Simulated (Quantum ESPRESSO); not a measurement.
Quadrupole interaction in Rb$_{2}$MgF$_{4}$

```
CELL_PARAMETERS angstrom
     -2.02237     2.02237     6.88584
      2.02237    -2.02237     6.88584
      2.02237     2.02237    -6.88584
ATOMIC_POSITIONS crystal
  Rb 0.64917 0.64917 0.00000
  Rb 0.35083 0.35083 0.00000
  Mg 0.00000 0.00000 0.00000
  F  0.00000 0.50000 0.50000
  F  0.50000 0.00000 0.50000
  F  0.85498 0.85498 0.00000
  F  0.14502 0.14502 0.00000
```
Geometry: a computed entry of the Materials Project; it was not checked against measured cells. It is Rb2MgF4 in I4/mmm; whether this form has been observed was not checked. Stability against distortions was not tested. Forces on the atoms reach 0.26 eV/Å at this level.

Computed: field gradients by the PAW reconstruction of the field gradient on a scalar-relativistic PBE ground state (a modified build of Quantum ESPRESSO, JTH datasets), 22.5 Ha, k-mesh 8×8×8 through Γ.

| site | site symmetry | Vzz (10²¹ V/m²) | η_Q | ∣C_Q∣ (MHz) |
|---|---|---|---|---|
| Rb (atoms 1, 2) | 4mm | under 0.2 | – | under 1.3 (⁸⁵Rb) |
| Mg (atom 3) | 4/mmm | -0.71 | 0.00 | 3.43 (²⁵Mg) |
| F1 (atoms 4, 5) | mmm | 4.74 | 0.04 | – |
| F2 (atoms 6, 7) | 4mm | 2.48 | 0.00 | – |

Quadrupole moments taken as inputs (sizes, barn, from the tables of PySCF and pymatgen): ⁸⁵Rb 0.276, ²⁵Mg 0.199.

Principal values are ordered |Vxx| ≤ |Vyy| ≤ |Vzz|, η = (Vxx − Vyy)/Vzz, and C_Q = eQVzz/h is given by its size. Cores are frozen. Against all-electron runs on small test molecules, this scheme's |Vzz| missed by −6 to +4 % (−29 % in KF) on F. Mg had no test against all-electron runs.
